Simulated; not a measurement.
Input:

GaRu3C (anti-perovskite, Pm-3m), a = b = c = 4.020 Å, α = β = γ = 90.00°.

This is the PBE-relaxed structure.

### Question
All from plane-wave PAW PBE, unless another level is named. Estimate the electronic character.

### Answer
metallic (no gap).

### Question
Predict the formation energy from the elements (no fitted shifts).

### Answer
0.072 eV/atom.

### Question
Predict the density of states at the Fermi level.

### Answer
1.1 states/eV per atom (mean over ±0.08 eV).

### Question
Give the gap with spin–orbit coupling.

### Answer
none (metallic).

The start of the workflow was typed in or built on a structure type; neither database checked (COD, Materials Project) lists it. Its standing as an ambient phase is unchecked. Symmetry was held in the PBE relaxation; its stability against distortions is not shown here. No spin polarisation was allowed. The references are the lowest solids computed at this level, not always the standard phases. Scalar-relativistic: spin–orbit coupling is off unless named, which matters more the heavier the elements.

Potentials: the earlier of the program's two PAW sets.
